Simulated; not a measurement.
NbB2:
Space group P6/mmm (No. 191); a = b = 3.108 Å, c = 3.329 Å, α = β = 90.00°, γ = 120.00°

```tsv
atom	site	symmetry	x	y	z
B	2d	-6m2	0.3333	0.6667	0.5000
Nb	1a	6/mmm	0.0000	0.0000	0.0000
```

Relaxed at zero pressure with PBE (plane waves, PAW).

Task: The volume is lowered by 9 % and shape and atoms relax at that volume. What pressure results, and how do the axes share the change?

Result: 32.6 GPa; a -2.9 %, b -2.9 %, c -3.6 %; the energy rises by 79 meV/atom.

Task: Give the new structure.

Result: 
Space group P6/mmm (No. 191); a = b = 3.019 Å, c = 3.211 Å, α = β = 90.00°, γ = 120.00°

```tsv
atom	site	symmetry	x	y	z
B	2d	-6m2	0.3333	0.6667	0.5000
Nb	1a	6/mmm	0.0000	0.0000	0.0000
```

The phase is kept; no other phase was compared at this pressure.

The workflow started from an entry of the Crystallography Open Database (COD). Whether it is the stable phase at ambient conditions was not checked. The cell was relaxed with PBE under the symmetry of its start; its stability against distortions is not shown here. The run is not spin-polarised.

Potentials: the later of the program's two PAW sets.
